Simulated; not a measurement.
Consider the following.

Starting cell, TiO$_{2}$ (anatase):

```yaml
crystal:
  lattice:
    - [-1.88489, 1.88489, 4.77588]
    - [1.88489, -1.88489, 4.77588]
    - [1.88489, 1.88489, -4.77588]
  atoms:
    - { symbol: Ti, position: [0.50000, 0.50000, 0.00000] }
    - { symbol: Ti, position: [0.25000, 0.75000, 0.50000] }
    - { symbol: O, position: [0.29247, 0.29247, 0.00000] }
    - { symbol: O, position: [0.04247, 0.54247, 0.50000] }
    - { symbol: O, position: [0.45753, 0.95753, 0.50000] }
    - { symbol: O, position: [0.70753, 0.70753, 0.00000] }
```

In each cell atom 1 (Ti, nearest neighbour O at 1.928 Å; its periodic images, 3.77 Å or more away, move with it) moves by s·(0.577, 0.577, 0.577) (along Cartesian [111]), the rest being held.

Method: PBEsol (plane waves to 420 eV, PAW, scalar-relativistic). k mesh 10×10×10 (Γ-centred), Fermi-Dirac smearing 0.05 eV. E stands for the smeared free energy. Left out: 4 of 11 points, with atoms too close for the PAW data. TiO2 is run without spin polarisation. TiO2 was relaxed with its symmetry unable to fall. ΔE is measured from the undisplaced structure.

The scan covers s from -0.348 to 0.348 Å in 7 points.

### Question
Is the energy the same for equal positive and negative displacements?

### Answer
Even: the same for both signs. With its periodic images moving along, the atom's site symmetry in this cell is -4m2.

### Question
What force acts on the atom along the line at s = -0.348 Å?

### Answer
4.69 eV/Å.

### Question
What is the energy change at s = 0.348 Å?

### Answer
669 meV/cell.

### Question
What is the force constant k = d²E/ds² of this move at s = 0?

### Answer
8.02 eV/Å².

(For displaced atoms, the force is minus the slope of the energy, and its curvature is a force constant, which sets phonon frequencies.)
